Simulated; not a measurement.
ZrSiO4 (zircon type, space group I4_1/amd)

```
CELL_PARAMETERS angstrom
     -3.33873     3.33873     3.01173
      3.33873    -3.33873     3.01173
      3.33873     3.33873    -3.01173
ATOMIC_POSITIONS crystal
  O  0.13590 0.31966 0.81624
  O  0.61410 0.93034 0.68376
  O  0.24658 0.93034 0.31624
  O  0.50342 0.31966 0.18376
  O  0.68034 0.86410 0.18376
  O  0.06966 0.75342 0.68376
  O  0.06966 0.38590 0.31624
  O  0.68034 0.49658 0.81624
  Si 0.50000 0.50000 0.00000
  Si 0.25000 0.75000 0.50000
  Zr 0.75000 0.25000 0.50000
  Zr 0.00000 0.00000 0.00000
```

The slice is a (-1 -1 2) plane (indices of the conventional cell) through the point (0.680, 0.497, 0.816) (fractional), spanned by u = [111] and v = [1 -1 0] in vectors of this cell: u (5.60 Å) and v (9.44 Å, at 90° to u). It covers one period; positions are fractions (u, v).

These are PBE (plane waves to 420 eV, PAW, scalar-relativistic) values and carry that method's errors. k mesh 6×6×6. Near the nuclei the fields are pseudised (PAW); where an atom keeps semicore shells as valence, they peak there. ZrSiO4 is run without spin polarisation. ZrSiO4 was relaxed with its symmetry unable to fall.

Task: Predict the map of the electron localisation function (ELF) on the slice.

Result: 
```tsv
v \ u	0.00	0.11	0.21	0.32	0.42	0.53	0.63	0.74	0.84	0.95
0.94	0.80	0.66	0.07	0.07	0.08	0.25	0.07	0.02	0.53	0.82
0.84	0.08	0.11	0.43	0.34	0.06	0.24	0.39	0.05	0.02	0.07
0.75	0.02	0.05	0.32	0.22	0.14	0.79	0.80	0.36	0.06	0.03
0.66	0.23	0.01	0.02	0.04	0.05	0.18	0.15	0.27	0.71	0.53
0.56	0.65	0.04	0.66	0.84	0.79	0.16	0.20	0.81	x	0.80
0.47	0.08	0.07	0.68	0.68	0.81	0.42	0.03	0.51	0.70	0.28
0.38	0.46	0.58	0.17	0.26	0.25	0.04	0.02	0.03	0.03	0.21
0.28	0.59	0.80	0.48	0.05	0.02	0.03	0.18	0.59	0.26	0.17
0.19	0.04	0.07	0.02	0.03	0.31	0.30	0.09	0.18	0.13	0.04
0.09	0.75	0.58	0.04	0.49	0.80	x	0.76	0.06	0.09	0.63
0.00	x	0.82	0.21	0.14	0.81	0.85	0.66	0.04	0.71	x
```

Values: electron localisation function (ELF). Points within 0.3 Å of a nucleus are blanked (x), as the pseudised field means little there.
